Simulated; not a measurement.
**Au: stiffness from a series of strains**

```xyz
2
Lattice="2.9000 0.0000 0.0000 -1.4500 2.5115 0.0000 0.0000 0.0000 4.8800" Properties=species:S:1:pos:R:3 pbc="T T T"
Au    0.0000    1.6743    3.6600
Au    1.4500    0.8372    1.2200
```

Atoms are numbered in the order listed.

The cell comes from COD entry 1545302, which wasn't checked; take it as a given geometry.

No spin–orbit coupling, which matters for the heavy atoms here.

Theory: DFT, LDA, all-electron LAPW, scalar-relativistic.

Sampling and basis: a Γ-centred 14×14×8 k mesh, Fermi–Dirac smearing of 0.03 eV, basis error target 0.25 meV/atom, no spin polarisation.

The strain is applied along the Cartesian axes of the cell as listed (the other components stay zero). Fractional coordinates are held (clamped ions).

σ is the change of stress from the unstrained cell, whose pressure is -10.70 GPa (positive in compression); in σ tension is positive, so slopes are stress–strain coefficients at that pressure. In a metal the k mesh adds noise.

Only quantities that a quadratic follows smoothly over the whole series are listed; rougher ones are left out.

| εxx = εyy | σzz (GPa) | σxx (GPa) |
| --- | --- | --- |
| -0.0200 | -5.39 | -6.23 |
| -0.0100 | -2.60 | -2.81 |
| 0.0000 | 0.00 | 0.00 |
| 0.0200 | 3.99 | 4.57 |

Question: Fit the series and read off the stiffness at zero strain.

Answer: Least-squares fits y = p0 + p1 x + p2 x² to the rows give σzz (GPa): p1 = 235, p2 = -1700; σxx (GPa): p1 = 269, p2 = -2200. So C13 + C23 = 235 GPa and C11 + C12 = 269 GPa, for these axes.

Question: One run, at εxx = εyy = 0.0100, is withheld. Predict its row.

Answer: The fits give 2.15, 2.52; the run gave 2.18, 2.47.

Timing: 5 timed runs behind this (inputs of 2 atoms) needed 57 s to 2.6 min of wall time each (median 59 s), on one thread of Arm Neoverse N1 or Arm Neoverse V2. Launch command: `dft run input.yaml --threads 1 --pin off --max-ram 3072MiB --backend cpu --events-out ev --progress --plain --runs-dir out`. The hosts were shared, and the program was a development build.
